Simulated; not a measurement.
Here is the system:

C:
```yaml
crystal:
  lattice:
    - [1.25154, 0.72258, 6.21250]
    - [-1.25154, 0.72258, 6.21250]
    - [0.00000, -1.44515, 6.21250]
  atoms:
    - { symbol: C, position: [0.73567, 0.73567, 0.73567] }
    - { symbol: C, position: [0.81935, 0.81935, 0.81935] }
    - { symbol: C, position: [0.18065, 0.18065, 0.18065] }
    - { symbol: C, position: [0.26433, 0.26433, 0.26433] }
    - { symbol: C, position: [0.95879, 0.95879, 0.95879] }
    - { symbol: C, position: [0.04121, 0.04121, 0.04121] }
```

This is the PBEsol-relaxed structure. x, y and z are the axes in which the lattice vectors are written.

### Question
All from DFT-PBEsol with PAW potentials, unless another level is named. Predict the HSE06 gap on the PBEsol cell.

### Answer
5.68 eV.

### Question
Give the smallest direct gap on the standard path.

### Answer
5.15 eV.

### Question
And the band gap?

### Answer
4.39 eV (indirect).

### Question
Predict the electron effective mass.

### Answer
0.21, 0.95, 2.7 mₑ (principal values).

### Question
What about the conduction-band minimum?

### Answer
off the standard path, at k = (0.188, -0.445, -0.445) in fractions of the reciprocal vectors.

Space group R-3m. The start of the workflow was typed in or built on a structure type; the Crystallography Open Database files this formula in space group No. 166, but the cells were not matched. It is not the phase usual at ambient conditions (space group No. 194, 227). The PBEsol relaxation kept the symmetry of its start; its stability against distortions is not shown here.

Potentials: the earlier of the program's two PAW sets. The files were generated under PBE; for other functionals the program regenerates the frozen cores, and for LDA and PBEsol the local potential too.
